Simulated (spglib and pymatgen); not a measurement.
Film: SrAlSi, P-6m2 (No. 187), a = b = 4.2498 Å, c = 4.7795 Å, α = β = 90.00°, γ = 120.00°.

Substrate: Cu, Fm-3m (No. 225), a = b = c = 3.5774 Å, α = β = γ = 90.00°; face (111).

Find a small coincidence cell for low-index faces of SrAlSi on Cu (111), and its misfit.

This is not unique; one that fits is lattice matching after Zur and McGill, cells up to 250 Å², about 3 % in length and 1 % in angle, strain as put on the film; geometry alone, chemistry at the interface ignored.

```tsv
film face	film meshes	substrate meshes	area (Å²)	side 1 (Å)	side 2 (Å)	angle (°)	strain 1 (%)	strain 2 (%)
(001)	7	19	105.3	11.03	11.03	60.0	-1.9	-1.9
(100)	11	41	227.2	15.39	15.80	69.2	+2.9	-0.9
(110)	5	32	177.3	8.76	20.71	77.8	-0.2	+1.1
(101)	none	–	–	–	–	–	–	–
```

Cu: The structure is the DFT-relaxed one (GGA, GGA+U or r2SCAN) of Materials Project entry mp-30.

The structure is the DFT-relaxed one (GGA, GGA+U or r2SCAN) of Materials Project entry mp-3698. Analysis: spglib and pymatgen, 0.01 Å.
